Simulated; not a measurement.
How much do the gradients of Zr3V3O depend on the method?

Cell: a COD entry, ions relaxed with PBE at fixed cell.

Space group Fd-3m:1 (No. 227); a = 12.1703 Å.

| site | Wyckoff | site symmetry | x | y | z |
| --- | --- | --- | --- | --- | --- |
| Zr | 48f | 2.mm | 0.1898 | 0.5000 | 0.0000 |
| V13 | 16c | .-3m | 0.6250 | 0.6250 | 0.1250 |
| V17 | 32e | .3m | 0.8277 | 0.8277 | 0.3277 |
| O | 16d | .-3m | 0.1250 | 0.1250 | 0.6250 |

One atom of each set is listed; the run and its k-mesh use a cell of 28 atoms with edges of 8.61, 8.61, 8.61 Å.

First run. Level of theory: DFT, PBE, plane waves and PAW, scalar-relativistic, collinear spin, 420 eV cutoff, Γ-centred 5×5×5 k-points, Fermi–Dirac smearing 0.05 eV. Start moments as typed (μB): 1.5 on each V, none on the rest.

| site | V_zz (10²¹ V/m²) | η | m (μB) |
| --- | --- | --- | --- |
| Zr | 2.66 | 0.32 | 0.00 |
| V13 | 0.41 | 0.00 | 0.00 |
| V17 | -0.78 | 0.00 | 0.00 |
| O | -0.11 | 0.00 | 0.00 |

Second run. The same atoms and settings, except that the functional is r2SCAN and the cutoff is 500 eV.

(1) Given the first result, estimate the second.

## Answers

(1) 

| site | V_zz | η | change of V_zz | m (μB) |
| --- | --- | --- | --- | --- |
| Zr | 2.84 | 0.40 | +0.18 | 0.05 |
| V13 | 1.25 | 0.00 | +0.84 | -1.03 |
| V17 | -1.44 | 0.00 | -0.66 | 0.67 |
| O | -0.20 | 0.00 | -0.09 | 0.02 |

The largest change of V_zz is on V13, from 0.41 to 1.25. In per cent, |V_zz| changes by +7 on Zr (all sites that start above 2). The absolute magnetisation of the cell goes from 0.0 to 14.0 μB.

With no gap above 0.1 eV, as in a metal, the gradients can converge slowly in k. Without spin–orbit coupling (the program notes it for Zr) the gradients can shift by some per cent, and by up to a factor of two, as the program warns. Semilocal functionals can leave a metal where correlation in the d or f shell opens a gap in the real compound, and that would change the values at and beside V.
For the first run: The start moments die out, and the run ends without spin.
For the second run: The moments were started parallel, and the run ended with some of them reversed. The program didn't check the stability of this electronic state in full, so a lower one may lie near. The run lost part of its start moments, as the program notes; a state with other moments may lie lower. The magnetic order is the one that the run reached from its start moments, not necessarily the measured one.

Cost: of two timed runs behind this (inputs of 28 atoms), the shorter took 8.2 min of wall time and the longer 14 min, on 2 threads of Arm Neoverse V2. Launch command: `dft run input.yaml --threads 2 --pin off --max-ram 5120MiB --backend cpu --events-out ev --progress --plain --runs-dir out`. The hosts were shared with other jobs. The program was a development build.
